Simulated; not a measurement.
Pd (dhcp (α-La type), P6_3/mmc) at seven volumes, PBEsol (plane waves, PAW), shape and atoms relaxed at each. One row is withheld.

```json
[
 {"V (Å³/atom)": "13.281", "P (GPa)": "24.38"},
 {"V (Å³/atom)": "13.718", "P (GPa)": "14.57"},
 {"V (Å³/atom)": "14.156", "P (GPa)": "6.55"},
 {"V (Å³/atom)": "14.594", "P (GPa)": "-0.01"},
 {"V (Å³/atom)": "15.032", "P (GPa)": "-5.41"},
 {"V (Å³/atom)": "15.470", "P (GPa)": "-9.90"},
 {"V (Å³/atom)": "15.908", "P (GPa)": "?"}
]
```

Fit the shown pressures and predict the withheld one.

P = (3/2)B₀(x^(7/2) − x^(5/2))[1 + (3/4)(B′ − 4)(x − 1)] with x = (V₀/V)^(2/3). Least squares on the six rows gives V₀ = 14.592 Å³/atom, B₀ = 199 GPa, B′ = 5.60. At V = 15.908, x = 0.9441 and P = -13.49 GPa. The run itself gave -13.59 GPa.

The first step of the workflow began from a Materials Project structure, measured or hypothetical; the Crystallography Open Database copy checked does not list it. It is not the phase usual at ambient conditions (space group No. 225). The PBEsol relaxation kept the symmetry of its start; its stability against distortions is not shown here. Every run started ferromagnetic, the only order tried. The moments vanish at the two smallest volumes and grow from about 0.16 to 0.39 μB per atom over the other five, so the fit spans a magnetic change. Real palladium is paramagnetic; the ferromagnetism here is the functional's result.

Potentials: the later of the program's two PAW sets.
